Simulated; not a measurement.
Li₂O (anti-fluorite, Fm-3m) at seven volumes, the unnamed program at the r²SCAN level (PAW), scaled uniformly. One row is withheld.

```tsv
V (Å³/atom)	P (GPa)	gap on the k-mesh (eV)
7.249	9.91	5.97
7.488	6.11	5.90
7.727	2.84	5.83
7.966	0.02	5.77
8.205	-2.41	5.70
8.444	-4.51	5.64
8.683	?	?
```

Problem. Fit the shown pressures and predict the withheld one.

Solution. P = (3/2)B₀(x^(7/2) − x^(5/2))[1 + (3/4)(B′ − 4)(x − 1)] with x = (V₀/V)^(2/3). Least squares on the six rows gives V₀ = 7.968 Å³/atom, B₀ = 87.1 GPa, B′ = 3.92. At V = 8.683, x = 0.9443 and P = -6.32 GPa. The run itself gave -6.33 GPa.

Problem. Do the same for the gap.

Solution. A parabola in y = ln(V/V₀) gives E_g = 5.77 + (-2.2)y + (0)y² eV; at y = 0.0859 that is 5.58 eV. The run gave 5.55 eV.

The r²SCAN relaxation started from a rhombohedrally distorted cell and ended in the cubic Fm-3m structure. The volume moved by -21 % from the start of the relaxation. The volume fell by over 15 % from the filed cell, which has all its atoms but may belong to other conditions.

Potentials: the later of the program's two PAW sets.
